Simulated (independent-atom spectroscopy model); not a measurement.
**X-ray reflectivity of Rh / GaAs**

Simulated: specular X-ray reflectivity by Parratt recursion with Névot-Croce roughness and Henke factors; no beam divergence or background; θ is the grazing angle of incidence, not 2θ. Photon energy 8047.8 eV; layers from the top.

```tsv
layer	density (g/cm³)	thickness (nm)	roughness of its top (nm)
Rh	10.64	2.26	0.75
GaAs	5.32	substrate	0.23
```

```
θ (°)  log₁₀ R
  0.1    -0.02
 0.15    -0.03
  0.2    -0.04
 0.25    -0.06
  0.3    -0.13
 0.35    -0.64
  0.4    -0.90
 0.45    -1.09
  0.5    -1.25
 0.55    -1.39
  0.6    -1.52
 0.65    -1.65
  0.7    -1.76
 0.75    -1.88
  0.8    -1.99
 0.85    -2.11
  0.9    -2.22
 0.95    -2.33
    1    -2.45
 1.05    -2.56
  1.1    -2.68
 1.15    -2.80
  1.2    -2.93
 1.25    -3.06
  1.3    -3.19
 1.35    -3.32
  1.4    -3.46
 1.45    -3.60
  1.5    -3.75
 1.55    -3.90
  1.6    -4.05
 1.65    -4.19
  1.7    -4.33
 1.75    -4.46
  1.8    -4.57
 1.85    -4.66
  1.9    -4.73
 1.95    -4.78
    2    -4.81
 2.05    -4.83
  2.1    -4.85
 2.15    -4.87
  2.2    -4.89
 2.25    -4.91
  2.3    -4.93
 2.35    -4.95
  2.4    -4.98
 2.45    -5.02
  2.5    -5.05
 2.55    -5.09
```

The reflectivity stays below one half from 0.35° on. Away from its ends the grid shows no minima deeper than 0.02 in log₁₀ R, and log₁₀ R is -5.1 at 2.55°.
